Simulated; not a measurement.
Polymorphs of Ge3N4, each relaxed with plane-wave PAW r²SCAN:

A: P6_3/m
a = b = 8.0434 Å, c = 3.0802 Å, α = β = 90.00°, γ = 120.00°

| atom | site | symmetry | x | y | z |
|---|---|---|---|---|---|
| Ge | 6h | m.. | 0.2350 | 0.4063 | 0.2500 |
| N | 2c | -6.. | 0.3333 | 0.6667 | 0.2500 |
| N | 6h | m.. | 0.3306 | 0.0278 | 0.2500 |

B: Fd-3m
a = b = c = 8.2154 Å, α = β = γ = 90.00°

| atom | site | symmetry | x | y | z |
|---|---|---|---|---|---|
| Ge | 16c | .-3m | 0.1250 | 0.1250 | 0.1250 |
| Ge | 8b | -43m | 0.5000 | 0.5000 | 0.5000 |
| N | 32e | .3m | 0.3669 | 0.3669 | 0.3669 |

Task: Put the candidates in order of energy per atom at 0 K, lowest first, for r²SCAN.

Result: A (+0 meV/atom), B (+108 meV/atom)

Task: Give each one's gap.

Result: A 2.67 eV; B 2.68 eV.

All cells were relaxed under the symmetry of their starts (and spin orders); stability against distortions was not tested throughout. Spin–orbit coupling is left out wherever it is not named.

Energies hold the estimated change up to a 700 eV cutoff; steps of a few meV lie near the error of the meshes.

Potentials: the later of the program's two PAW sets.
